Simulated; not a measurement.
Two inputs for BaTiO3 with arsenic replacing Ti

Cell: a supercell of BaTiO3 (cubic perovskite type, Pm-3m) built from a measured structure from the Crystallography Open Database (COD), with all atoms left at the host's positions.

Space group Im-3m (No. 229); a = 8.0120 Å.

| site | Wyckoff | site symmetry | x | y | z |
| --- | --- | --- | --- | --- | --- |
| Ba | 8c | .-3m | 0.2500 | 0.2500 | 0.2500 |
| As | 2a | m-3m | 0.0000 | 0.0000 | 0.0000 |
| Ti | 6b | 4/mm.m | 0.0000 | 0.0000 | 0.5000 |
| O9 | 12e | 4m.m | 0.2500 | 0.0000 | 0.0000 |
| O10 | 12d | -4m.2 | 0.2500 | 0.0000 | 0.5000 |

One atom of each set is listed; the run and its k-mesh use a cell of 20 atoms with edges of 6.94, 6.94, 6.94 Å.

Reference run. Method: Kohn–Sham DFT, PBE, plane waves and PAW, scalar-relativistic, 420 eV cutoff, Γ-centred 3×3×3 k-points, Fermi–Dirac smearing 0.01 eV, cell charge +1.

(1) The input is changed as follows: `hamiltonian.dispersion`: not typed → d3bjatm; `hamiltonian.xc`: pbe → rpbe. What happens to V_zz (10²¹ V/m²) and η?

Results:

(1) 

```tsv
site	V_zz reference	η reference	V_zz changed	η changed
Ba	1.49	0.00	1.38	0.00
As	0.00	–	0.00	–
Ti	4.05	0.00	3.99	0.00
O9	13.71	0.00	13.84	0.00
O10	2.51	0.00	2.68	0.00
```

The largest change of V_zz is on O10, from 2.51 to 2.68. In per cent, |V_zz| changes by -8 on Ba, -1 on Ti, +1 to +7 on O (all sites that start above 0.5). The dispersion term itself leaves the density as it is. Its pressure is -18 GPa, against 3 GPa in the reference run. SCF iterations: 8 and 8.

On the reference run: The defect repeats with the cell of 20 atoms, so it feels its images: sites between two images don't show the values beside a lone defect, and zeros or small values of η there can come from the images' arrangement. O carries a gradient in the pure host already, so the values there aren't the defect's effect alone. This high-symmetry form of BaTiO3 is unstable when cold, to polar off-centring of Ti. The symmetry of the cell holds that distortion back, wholly or in part, and it would change the field gradients, the more the larger the distortion. A uniform background compensates the cell's charge. Without spin–orbit coupling (the program notes it for Ba) the gradients can shift by some per cent, and by up to a factor of two, as the program warns. The neighbours have not yet relaxed around the defect (largest force 1.7 eV/Å), so a real crystal will differ.

Of two timed runs behind this (inputs of 20 atoms), the shorter needed 14 s of wall time and the longer 18 s, on one thread of Intel Xeon Platinum 8488C (Sapphire Rapids). Launch command: `dft run input.yaml --threads 1 --pin off --max-ram 3072MiB --backend cpu --events-out ev --progress --plain --runs-dir out`. The machines were shared, and the program was a development build.
